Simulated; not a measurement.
An input:

Input:
```yaml
crystal:
  lattice:
    - [3.3816662916, 0.0, 0.0]
    - [-1.6908331458, 2.9286089157, 0.0]
    - [0.0, 0.0, 11.7399951279]
  atoms:
    - { symbol: Hf, position: [0.6666666667, 0.3333333333, 0.8996121637] }
    - { symbol: Hf, position: [0.3333333333, 0.6666666667, 0.1003878363] }
    - { symbol: Hf, position: [0.3333333333, 0.6666666667, 0.3996121637] }
    - { symbol: Hf, position: [0.6666666667, 0.3333333333, 0.6003878363] }
    - { symbol: S, position: [0.0, 0.0, 0.75] }
    - { symbol: S, position: [0.0, 0.0, 0.25] }
kpoints:
  mp_grid: { grid: [14, 14, 4] }
  band_path:
    path:
      - [[0.0, 0.0, 0.0], [0.5, 0.0, 0.0], [0.3333333333, 0.3333333333, 0.0], [0.0, 0.0, 0.0], [0.0, 0.0, 0.5], [0.5, 0.0, 0.5], [0.3333333333, 0.3333333333, 0.5], [0.0, 0.0, 0.5]]  # Γ-M-K-Γ-A-L-H-A
      - [[0.5, 0.0, 0.5], [0.5, 0.0, 0.0]]  # L-M
      - [[0.3333333333, 0.3333333333, 0.5], [0.3333333333, 0.3333333333, 0.0]]  # H-K
    npoints: 12
hamiltonian:
  xc: r2scan
  pseudopotentials: { paw: { folder: ./paw }, kind: paw }
scf:
  n_extra_bands: 12
  convergence: { dr2_threshold: 0.0000000001 }
  occupations: { method: gaussian, width: 0.05 }
checkpoint: { write: metal.run }
output:
  forces: true
  stress: true
  eigenvalues: true
  cutoff_correction: 700 eV
  dos:
    e_range: [-15.0, 12.0]
    de: 0.05
    nscf_kmesh: { grid: [21, 21, 6] }
    projected: { site_lists: { cell: [Hf, S] } }
```

How many symmetry operations and irreducible k-points will the run report?

24 operations, 72 of 784 k-points.

With a cutoff of 500 eV, how many plane waves at Γ?

2935.

It took roughly 4 core-minutes on shared server cores.

Space group P6_3/mmc. The workflow started from a Materials Project entry (that database holds measured and hypothetical structures alike); the Crystallography Open Database copy checked does not list it. Its standing as an ambient phase is unchecked. Symmetry was held in the r²SCAN relaxation; whether a distortion lowers the energy is not shown. No spin polarisation was allowed. Spin–orbit coupling is left out wherever it is not named.

Potentials: the earlier of the program's two PAW sets. The files were generated under PBE; for other functionals the program regenerates the frozen cores, and for LDA and PBEsol the local potential too.

The program is a plane-wave DFT code.
